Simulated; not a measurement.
A starting guess for Mg:

```xyz
2
Lattice="3.2100 0.0000 0.0000 -1.6050 2.7799 0.0000 0.0000 0.0000 5.2130" Properties=species:S:1:pos:R:3 pbc="T T T"
Mg     0.0000     1.8533     3.9098
Mg     1.6050     0.9266     1.3033
```

Task: What pressure does DFT-PBE with PAW potentials find here?

Result: -0.5 GPa.

Task: Cell and atoms are relaxed under the start's symmetry. What changes?

Result: The volume shrinks by 1.4 % and the energy changes by -1 meV/atom; space group P6_3/mmc. Structure at the end of this first relaxation, on a coarse k-mesh:
```xyz
2
Lattice="3.2128 0.0000 0.0000 -1.6064 2.7824 0.0000 0.0000 0.0000 5.1298" Properties=species:S:1:pos:R:3 pbc="T T T"
Mg     0.0000     1.8549     3.8473
Mg     1.6064     0.9275     1.2824
```

The PBE relaxation kept the symmetry of its start.

Potentials: the later of the program's two PAW sets.
